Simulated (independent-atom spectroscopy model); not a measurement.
## X-ray reflectivity of Si / SiO₂

Model calculation of the specular X-ray reflectivity by Parratt recursion with Névot-Croce roughness and Henke factors; no beam divergence or background; θ is the grazing angle of incidence, not 2θ. Photon energy 6930.3 eV; layers from the top.

```tsv
layer	density (g/cm³)	thickness (nm)	roughness of its top (nm)
Si	2.32	3.91	0.75
SiO₂	2.2	substrate	0.37
```

(θ (°), log₁₀ R): (0.100, -0.01), (0.150, -0.02), (0.200, -0.03), (0.250, -0.13), (0.300, -1.07), (0.350, -1.49), (0.400, -1.80), (0.450, -2.06), (0.500, -2.28), (0.550, -2.47), (0.600, -2.65), (0.650, -2.82), (0.700, -2.98), (0.750, -3.13), (0.800, -3.28), (0.850, -3.42), (0.900, -3.57), (0.950, -3.71), (1.000, -3.85), (1.050, -3.99), (1.100, -4.14), (1.150, -4.28), (1.200, -4.41), (1.250, -4.55), (1.300, -4.68), (1.350, -4.81), (1.400, -4.93), (1.450, -5.04), (1.500, -5.14), (1.550, -5.24), (1.600, -5.33), (1.650, -5.42), (1.700, -5.50), (1.750, -5.59), (1.800, -5.67), (1.850, -5.75), (1.900, -5.84), (1.950, -5.94), (2.000, -6.04), (2.050, -6.15)

The reflectivity stays below one half from 0.3° on. Away from its ends the grid shows no minima deeper than 0.02 in log₁₀ R, and log₁₀ R is -6.1 at 2.05°.
